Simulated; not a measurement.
BaBrF:
```
CELL_PARAMETERS angstrom
      4.52588     0.00000     0.00000
      0.00000     4.52588     0.00000
      0.00000     0.00000     7.46969
ATOMIC_POSITIONS crystal
  Ba 0.00000 0.50000 0.80984
  Ba 0.50000 0.00000 0.19016
  Br 0.50000 0.00000 0.65103
  Br 0.00000 0.50000 0.34897
  F  0.50000 0.50000 0.00000
  F  0.00000 0.00000 0.00000
```

Relaxed with r²SCAN. Special points in fractions of this cell's reciprocal vectors: Γ (0.000, 0.000, 0.000); X (0.000, 0.500, 0.000); M (0.500, 0.500, 0.000); Z (0.000, 0.000, 0.500); R (0.000, 0.500, 0.500); A (0.500, 0.500, 0.500).

Problem. List the band energies nearest the valence-band maximum at these points for plane-wave PAW r²SCAN.

Solution. In eV from the valence-band maximum; about four levels below and three above (degenerate sets whole), none deeper than 8.9 eV; points with the same levels are listed once.

| k | below | above |
|---|---|---|
| Γ | -0.77 -0.77 -0.03 0.00 0.00 | 5.41 6.18 6.70 |
| X | -0.65 -0.65 -0.31 -0.31 | 6.51 6.51 6.96 6.96 |
| M | -0.63 -0.63 -0.31 -0.31 | 6.90 6.90 7.41 7.41 |
| Z | -0.68 -0.68 -0.50 -0.06 -0.06 | 6.03 6.09 7.09 |
| R | -0.62 -0.62 -0.28 -0.28 | 6.73 6.73 7.76 7.76 |
| A | -0.59 -0.59 -0.30 -0.30 | 7.52 7.52 7.82 7.82 |

Space group P4/nmm. The workflow started from a Materials Project entry (that database holds measured and hypothetical structures alike); the Crystallography Open Database files this formula in space group No. 129, but the cells were not matched. Its standing as an ambient phase is unchecked. Symmetry was held in the r²SCAN relaxation; its stability against distortions is not shown here. Scalar-relativistic: spin–orbit coupling is off unless named, which matters more the heavier the elements.

Potentials: the later of the program's two PAW sets.
